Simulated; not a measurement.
# Structures of IrC: which is lowest?

Plane-wave DFT with scalar-relativistic PAW potentials, cutoff 420 eV, Γ-centred meshes chosen by cell and gap, Gaussian smearing with energies taken to zero width. Every cell was relaxed (cell and atoms) in a run of its own, within the symmetry of its start. Functional: PBEsol.

Relaxed structures (starts from databases or built by putting these elements on another compound's sites):
A. Fm-3m, 2 atoms in the computed cell, a = 4.353 Å; sites (symmetry × multiplicity) Ir m-3m × 4, C m-3m × 4; start: built
B. P6/mmm, 6 atoms in the computed cell, a = 5.407 Å, c = 2.790 Å; sites (symmetry × multiplicity) Ir mmm × 3, C -6m2 × 2 + 6/mmm × 1; start: built

**Question.** Rank them by energy. Could pressure change the order?

**Answer.**
| structure | group | E − E(lowest) (meV/atom) | V (Å³/atom) | gap on mesh (eV) |
| --- | --- | --- | --- | --- |
| A | Fm-3m | 0.0 | 10.31 | 0.00 |
| B | P6/mmm | 95 | 11.77 | 0.00 |

A is lowest, 95 meV/atom under B. The lowest is also the densest of these, so pressure wouldn't bring one of the others in at first order. Other structures may lie lower than all of these, and vibrations aren't counted.

Spin-orbit coupling is left out, which matters for the bands of heavy elements.

Run times: of two timed runs behind this (PBEsol cell relaxation; inputs of 2 to 6 atoms), the shorter took 7.1 s of wall time and the longer 46 s, on one thread of Arm Neoverse V2. Launch command: `dft run input.yaml --threads 1 --pin off --max-ram 2560MiB --backend cpu --events-out ev --progress --plain --runs-dir out`. The hosts were shared, and the program was a development build.
